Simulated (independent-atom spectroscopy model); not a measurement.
# X-ray reflectivity of SnO₂ / Bi₂Se₃ / CaF₂ / LiNbO₃ / SrTiO₃

Simulated: specular X-ray reflectivity by Parratt recursion with Névot-Croce roughness and Henke factors; no beam divergence or background; θ is the grazing angle of incidence, not 2θ. Photon energy 8047.8 eV; layers from the top.

| layer | density (g/cm³) | thickness (nm) | roughness of its top (nm) |
| --- | --- | --- | --- |
| SnO₂ | 6.7 | 3.13 | 0.84 |
| Bi₂Se₃ | 5.82 | 47.3 | 0.77 |
| CaF₂ | 2.95 | 4 | 0.98 |
| LiNbO₃ | 4.55 | 13.7 | 0.32 |
| SrTiO₃ | 5.12 | substrate | 0.64 |

| θ (°) | log₁₀ R |
| --- | --- |
| 0.06 | -0.01 |
| 0.07 | -0.02 |
| 0.08 | -0.02 |
| 0.09 | -0.02 |
| 0.1 | -0.02 |
| 0.11 | -0.03 |
| 0.12 | -0.03 |
| 0.13 | -0.03 |
| 0.14 | -0.04 |
| 0.15 | -0.04 |
| 0.16 | -0.04 |
| 0.17 | -0.05 |
| 0.18 | -0.05 |
| 0.19 | -0.05 |
| 0.2 | -0.06 |
| 0.21 | -0.06 |
| 0.22 | -0.07 |
| 0.23 | -0.08 |
| 0.24 | -0.08 |
| 0.25 | -0.09 |
| 0.26 | -0.11 |
| 0.27 | -0.12 |
| 0.28 | -0.14 |
| 0.29 | -0.17 |
| 0.3 | -0.22 |
| 0.31 | -0.30 |
| 0.32 | -0.46 |
| 0.33 | -0.55 |
| 0.34 | -0.63 |
| 0.35 | -0.79 |
| 0.36 | -0.92 |
| 0.37 | -0.95 |
| 0.38 | -0.93 |
| 0.39 | -0.98 |
| 0.4 | -1.14 |
| 0.41 | -1.35 |
| 0.42 | -1.34 |
| 0.43 | -1.21 |
| 0.44 | -1.17 |
| 0.45 | -1.28 |
| 0.46 | -1.53 |
| 0.47 | -1.74 |
| 0.48 | -1.64 |
| 0.49 | -1.47 |
| 0.5 | -1.43 |
| 0.51 | -1.51 |
| 0.52 | -1.70 |
| 0.53 | -1.92 |
| 0.54 | -1.98 |
| 0.55 | -1.87 |

The reflectivity stays below one half from 0.31° on. Away from its ends the grid shows 3 minima deeper than 0.02 in log₁₀ R, and log₁₀ R is -1.9 at 0.55°.
